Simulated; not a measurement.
Input:

B:
```
CELL_PARAMETERS angstrom
      2.43812     1.40765     4.16627
     -2.43812     1.40765     4.16627
      0.00000    -2.81530     4.16627
ATOMIC_POSITIONS crystal
  B  0.01062 0.65382 0.01062
  B  0.98938 0.34618 0.98938
  B  0.01062 0.01062 0.65382
  B  0.98938 0.98938 0.34618
  B  0.65382 0.01062 0.01062
  B  0.34618 0.98938 0.98938
  B  0.22159 0.62980 0.22159
  B  0.77841 0.37020 0.77841
  B  0.22159 0.22159 0.62980
  B  0.77841 0.77841 0.37020
  B  0.62980 0.22159 0.22159
  B  0.37020 0.77841 0.77841
```

This is the PBEsol-relaxed structure.

All from PBEsol (plane waves, PAW), unless another level is named. Give the smallest direct gap on the standard path.

1.68 eV.

What about the hole effective mass?

0.19, 0.19, 2.1 mₑ (principal values).

What about the HSE06 gap on the PBEsol cell?

1.94 eV.

And the conduction-band minimum?

on the Γ–T line, 10 % of the way from Γ (2 equivalent valleys).

Space group R-3m (α-B12). The cell was relaxed with PBEsol under the symmetry of its start.

Potentials: the earlier of the program's two PAW sets. The files were generated under PBE; for other functionals the program regenerates the frozen cores, and for LDA and PBEsol the local potential too.
